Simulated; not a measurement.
BeSe (zinc blende), conventional cell a = b = c = 5.162 Å, α = β = γ = 90.00°. The calculation uses the primitive cell of 2 atoms, to which meshes and values per cell refer.

This relaxed cell (volume V₀) is scaled evenly in all directions, its shape held. Symmetry pins the atoms to their sites.

Level of theory: r2SCAN (plane waves to 500 eV, PAW, scalar-relativistic). k mesh 11×11×11 (Γ-centred), Fermi-Dirac smearing 0.05 eV. The energy includes the smearing's −TS. Compression counts positive. BeSe was relaxed with its symmetry unable to fall. ΔE is measured from the relaxed starting cell.

The scan covers V/V₀ from 0.900 to 1.100 in 13 points.

Question: What pressure does the cell carry at V/V₀ = 0.900?

Answer: 10.3 GPa.

Question: What is ΔE at V/V₀ = 1.100?

Answer: 36.5 meV/atom.

Question: What is ΔE at V/V₀ = 0.900?

Answer: 50.8 meV/atom.

(Under strain, the slope of the energy per volume gives the stress and its curvature an elastic modulus.)
